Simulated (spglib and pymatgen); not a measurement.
```cif
data_Mg8Sn4
_chemical_formula_sum 'Mg8 Sn4'
_space_group_name_H-M_alt 'Fm-3m'
_space_group_IT_number 225
_space_group_name_Hall '-F 4 2 3'
_cell_length_a 6.76031
_cell_length_b 6.76031
_cell_length_c 6.76031
_cell_angle_alpha 90.000
_cell_angle_beta 90.000
_cell_angle_gamma 90.000
loop_
_atom_site_label
_atom_site_type_symbol
_atom_site_symmetry_multiplicity
_atom_site_Wyckoff_symbol
_atom_site_fract_x
_atom_site_fract_y
_atom_site_fract_z
_atom_site_occupancy
Mg1 Mg 8 c 0.25000 0.25000 0.25000 1
Sn1 Sn 4 a 0.00000 0.00000 0.00000 1
```

What layers does a cut along (211) meet, and what is the surface unit cell?

Surface mesh 4.780 Å × 11.709 Å, angle 90.0°, area 55.97 Å². The stacking repeats (up to a lateral shift) every 1.380 Å. Layers (atoms within 0.1 Å grouped), per mesh:

| layer | height (Å) | atoms | gap to next (Å) |
|---|---|---|---|
| 1 | 0.00 | Mg2 Sn | 1.38 |

Structure: Materials Project mp-2343, relaxed with DFT. Worked out with spglib and pymatgen to 0.01 Å.
